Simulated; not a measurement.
Mo (hcp (Mg type), P6_3/mmc) at seven volumes, LDA (plane waves, PAW), shape and atoms relaxed at each. One row is withheld.

| V (Å³/atom) | P (GPa) |
|---|---|
| 13.946 | ? |
| 14.406 | 18.37 |
| 14.865 | 8.52 |
| 15.325 | 0.00 |
| 15.785 | -7.32 |
| 16.245 | -13.59 |
| 16.704 | -18.94 |

Problem. Fit the shown pressures and predict the withheld one.

Solution. P = (3/2)B₀(x^(7/2) − x^(5/2))[1 + (3/4)(B′ − 4)(x − 1)] with x = (V₀/V)^(2/3). Least squares on the six rows gives V₀ = 15.325 Å³/atom, B₀ = 262 GPa, B′ = 4.08. At V = 13.946, x = 1.0649 and P = 29.95 GPa. The run itself gave 29.68 GPa.

The workflow started from a Materials Project entry (that database holds measured and hypothetical structures alike); the Crystallography Open Database copy checked does not list it. It is not the phase usual at ambient conditions (space group No. 229). The cell was relaxed with LDA under the symmetry of its start; of distortions, only those at the zone centre were tested, and some modes there are weakly imaginary. The run is not spin-polarised.

Potentials: the earlier of the program's two PAW sets. The files were generated under PBE; for other functionals the program regenerates the frozen cores, and for LDA and PBEsol the local potential too.
